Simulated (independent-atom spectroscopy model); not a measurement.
X-ray reflectivity of SiC / Si

Simulated: specular X-ray reflectivity by Parratt recursion with Névot-Croce roughness and Henke factors; no beam divergence or background; θ is the grazing angle of incidence, not 2θ. Photon energy 17479.3 eV; layers from the top.

```
layer  density (g/cm³)  thickness (nm)  roughness of its top (nm)
  SiC             3.13            2.03                       0.43
   Si             2.33       substrate                       0.66
```

```csv
θ (°),log₁₀ R
0.1,-0.02
0.15,-1.52
0.2,-2.07
0.25,-2.45
0.3,-2.75
0.35,-3.02
0.4,-3.26
0.45,-3.49
0.5,-3.71
0.55,-3.94
0.6,-4.16
0.65,-4.38
0.7,-4.60
0.75,-4.81
0.8,-5.02
0.85,-5.22
0.9,-5.41
0.95,-5.58
1,-5.74
1.05,-5.89
1.1,-6.04
1.15,-6.19
1.2,-6.34
1.25,-6.49
1.3,-6.65
1.35,-6.81
1.4,-6.98
1.45,-7.15
1.5,-7.32
1.55,-7.50
1.6,-7.68
1.65,-7.86
1.7,-8.04
1.75,-8.23
1.8,-8.41
1.85,-8.60
1.9,-8.79
1.95,-8.99
```

The reflectivity stays below one half from 0.15° on. Away from its ends the grid shows no minima deeper than 0.02 in log₁₀ R, and log₁₀ R is -9.0 at 1.95°.
